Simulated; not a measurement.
**AcSe (NiAs-type structure)**

The computed numbers are results of PBE, scalar-relativistic (no spin polarisation) in a plane-wave PAW code at 600 eV, Γ-centred 10×10×4 mesh, 0.05 eV Gaussian smearing. The datasets are the program's generated set soft_2.

```cif
data_structure
_symmetry_space_group_name_H-M 'P 1'
_symmetry_Int_Tables_number 1
_cell_length_a 4.2941
_cell_length_b 4.2941
_cell_length_c 8.0892
_cell_angle_alpha 90.000
_cell_angle_beta 90.000
_cell_angle_gamma 120.000
_cell_volume 129.18
loop_
_atom_site_label
_atom_site_type_symbol
_atom_site_fract_x
_atom_site_fract_y
_atom_site_fract_z
_atom_site_occupancy
Ac1 Ac 0.00000 0.00000 0.00000 1
Ac2 Ac 0.00000 0.00000 0.50000 1
Se1 Se 0.33333 0.66667 0.25000 1
Se2 Se 0.66667 0.33333 0.75000 1
```

This is a trial structure made by placing the elements on a prototype's sites, so it needn't be the stable form.

The cell above was scaled in volume, and shape and atoms were relaxed at each volume within its symmetry. Energies are counted from the cell above.

Cell and atoms are those of this level's equilibrium.

| V (Å³/atom) | ΔE (meV/atom) | P from the stress (GPa) |
| --- | --- | --- |
| 30.518 | 19.38 | 3.67 |
| 31.002 | 9.98 | 2.56 |
| 31.648 | 2.44 | 1.24 |
| 32.294 | 0.00 | 0.00 |
| 32.940 | 2.13 | -1.06 |
| 33.586 | 8.38 | -2.04 |
| 34.555 | 24.71 | -3.33 |
| 35.524 | 47.85 | -4.26 |

**Question.** Do the energies and the pressures agree? Compare −ΔE/ΔV between neighbouring points (1 meV/Å³ = 0.1602 GPa) with the mean of their pressures.

**Answer.** 
| interval (Å³/atom) | −ΔE/ΔV (GPa) | mean P (GPa) |
| --- | --- | --- |
| 30.52 to 31.00 | 3.1 | 3.1 |
| 31.00 to 31.65 | 1.9 | 1.9 |
| 31.65 to 32.29 | 0.6 | 0.6 |
| 32.29 to 32.94 | -0.5 | -0.5 |
| 32.94 to 33.59 | -1.6 | -1.5 |
| 33.59 to 34.55 | -2.7 | -2.7 |
| 34.55 to 35.52 | -3.8 | -3.8 |
They differ by 0.03 GPa at most.

**Question.** What do the two routes give for V0, B0 and B0′?

**Answer.** A third-order Birch–Murnaghan fit of the energies: V0 = 32.30 Å³/atom, B0 = 57 GPa, B0′ = 4.5. A polynomial of P in ln V, with B = −dP/d ln V at P = 0: V0 = 32.30 Å³/atom, B0 = 58 GPa, B0′ = 4.2.

B0·V0 = 56.9 GPa × 32.30 Å³ = 11.47 eV/atom sets the scale: near the minimum ΔE ≈ ½ B0 V0 x², with x = V/V0 − 1, and a pressure of 0.6 GPa squeezes the volume by about 1 %. At the ends of the curve: x = −5.5 % predicts 17.5 meV/atom and the run gives 19.4; x = +10.0 % predicts 57.1 meV/atom and the run gives 47.9. The lopsidedness is anharmonic: atoms resist being pushed together more than being pulled apart.

These numbers lack spin–orbit coupling. The run is a metal.

Wall times with 4 atoms in the input, where recorded: PBE fixed-volume relaxation (7 runs), 31 to 59 s each; PBE single point, 84 s. They ran on 2 threads of Arm Neoverse V2. Launch command: `dft run input.yaml --threads 2 --pin off --max-ram 3072MiB --backend cpu --events-out ev --progress --plain --runs-dir out`. The times give a sense of scale, and aren't a controlled comparison. The hosts were shared with other jobs. The program was a development build.
